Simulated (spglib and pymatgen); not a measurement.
The cell below is in an arbitrary setting: basis, origin, orientation and order of atoms are not standard.

```xyz
5
Lattice="-3.9985 -1.2421 -0.4927 -2.4532 1.8799 -2.8673 6.1184 -3.6027 -4.4975" Properties=species:S:1:pos:R:3 pbc="T T T"
As    -0.7268    -0.0093    -0.8680
As    -0.0632    -0.5502    -4.8898
Sr     2.6642    -2.0811    -5.1276
Zn    -4.8176    -0.0648    -3.6031
Zn     0.0291    -1.7368    -2.6474
```

Task: Reduce this cell to its standard setting and name the space group.

Result: Trigonal, point group -3m, Pearson symbol hP5; the primitive cell holds 5 atoms. Sites, in one of the equivalent choices of origin:

Space group P-3m1 (No. 164); a = 4.216 Å, b = 4.216 Å, c = 7.271 Å, α = 90.00°, β = 90.00°, γ = 120.00°

```csv
atom,site,symmetry,x,y,z
Sr,1a,-3m.,0.0000,0.0000,0.0000
Zn,2d,3m.,0.6667,0.3333,0.3713
As,2d,3m.,0.3333,0.6667,0.2721
```

The structure is the DFT-relaxed one (GGA, GGA+U or r2SCAN) of Materials Project entry mp-7770. Analysis: spglib and pymatgen, 0.01 Å.
